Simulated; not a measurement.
Input:

TiSi:
```cif
data_SiTi
_chemical_formula_sum 'Ti1 Si1'
_space_group_name_H-M_alt 'P 1'
_space_group_IT_number 1
_cell_length_a 3.10014
_cell_length_b 3.10014
_cell_length_c 3.10014
_cell_angle_alpha 90.000
_cell_angle_beta 90.000
_cell_angle_gamma 90.000
loop_
_space_group_symop_operation_xyz
  'x, y, z'
loop_
_atom_site_label
_atom_site_type_symbol
_atom_site_fract_x
_atom_site_fract_y
_atom_site_fract_z
_atom_site_occupancy
Ti1 Ti 0.00000 0.00000 0.00000 1
Si1 Si 0.50000 0.50000 0.50000 1
```

This is the r²SCAN-relaxed structure.

### Question
All from r²SCAN in a plane-wave PAW code, unless another level is named. Give the electronic character.

### Answer
metallic (no gap).

### Question
Predict the formation energy from the elements (no fitted shifts).

### Answer
-0.22 eV/atom.

### Question
Predict the density of states at the Fermi level.

### Answer
1.3 states/eV per atom (mean over ±0.08 eV).

Space group Pm-3m (CsCl type). The cell is a constructed one: a structure type filled with these elements; neither database checked (COD, Materials Project) lists it. COD files the formula under space group No. 25. Whether it is the stable phase at ambient conditions was not checked. The cell was relaxed with r²SCAN under the symmetry of its start. At this level the phase is mechanically unstable. The run is not spin-polarised. The references are the lowest solids computed at this level, not always the standard phases.

Potentials: the earlier of the program's two PAW sets. The files were generated under PBE; for other functionals the program regenerates the frozen cores, and for LDA and PBEsol the local potential too.
